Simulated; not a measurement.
TlAs

```
Tl As
1.0
     0.00000    2.95433    2.95433
     2.95433    0.00000    2.95433
     2.95433    2.95433    0.00000
Tl As
1 1
Direct
  0.00000 0.00000 0.00000
  0.50000 0.50000 0.50000
```

Atoms are numbered in the order listed.

The cell was built from the rocksalt type and relaxed in the same program, and has space group Fm-3m; it needn't be a known or the stable phase.

No spin–orbit coupling, which matters for the heavy atoms here.

All numbers are computed: DFT, PBE, all-electron LAPW, scalar-relativistic; DFT, PBE, PAW with the program's default frozen-core files, scalar-relativistic.

For LAPW: a Γ-centred 10×10×10 k mesh, Fermi–Dirac smearing of 0.08 eV, basis error target 0.5 meV/atom, no spin polarisation. PAW takes a cutoff of 420 eV at this cell. The runs share mesh, smearing and spin set-up. Values come from LAPW unless marked.

```json
{
 "Band gap": "none: bands cross the Fermi level, a metal",
 "Density of states at the Fermi level (0.2 eV bin)": "1.35 states/eV per cell",
 "Löwdin charges (with 0.03 e of the cell spilling out of the atomic basis, so their sizes and signs hang on that basis)": "Tl1 0.02, As2 0.00 e",
 "Bader charges (from the PAW run)": "Tl1 +0.35, As2 -0.35 e",
 "Volume per atom": "174.0 bohr³",
 "Pressure at this cell": "-0.02 GPa"
}
```

Cost: of two timed runs behind this (inputs of 2 atoms), the shorter needed 13 s of wall time and the longer 16 s, on one thread (processor not recorded). Launch command: `dft run input.yaml --threads 1 --pin off --max-ram 2048MiB --backend cpu --events-out ev --progress --plain --runs-dir out`. The program was a development build.
